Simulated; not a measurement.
CaO (zinc blende, space group No. 216) at seven volumes, PBE in a plane-wave PAW code, scaled uniformly. One row is withheld.

| V (Å³/atom) | P (GPa) | gap on the k-mesh (eV) |
|---|---|---|
| 16.398 | ? | ? |
| 16.938 | 5.33 | 3.52 |
| 17.479 | 2.46 | 3.41 |
| 18.019 | 0.00 | 3.30 |
| 18.560 | -2.11 | 3.19 |
| 19.100 | -3.92 | 3.09 |
| 19.641 | -5.47 | 3.00 |

### Question
Fit the shown pressures and predict the withheld one.

### Answer
P = (3/2)B₀(x^(7/2) − x^(5/2))[1 + (3/4)(B′ − 4)(x − 1)] with x = (V₀/V)^(2/3). Least squares on the six rows gives V₀ = 18.019 Å³/atom, B₀ = 75.8 GPa, B′ = 4.13. At V = 16.398, x = 1.0649 and P = 8.68 GPa. The run itself gave 8.68 GPa.

### Question
Do the same for the gap.

### Answer
A parabola in y = ln(V/V₀) gives E_g = 3.30 + (-3.6)y + (1)y² eV; at y = -0.0943 that is 3.64 eV. The run gave 3.63 eV.

Space group F-43m (zinc blende). The start of the workflow was typed in or built on a structure type; neither database checked (COD, Materials Project) lists it. It is not the phase usual at ambient conditions (space group No. 225). Symmetry was held in the PBE relaxation; its stability against distortions is not shown here.

Potentials: the earlier of the program's two PAW sets.
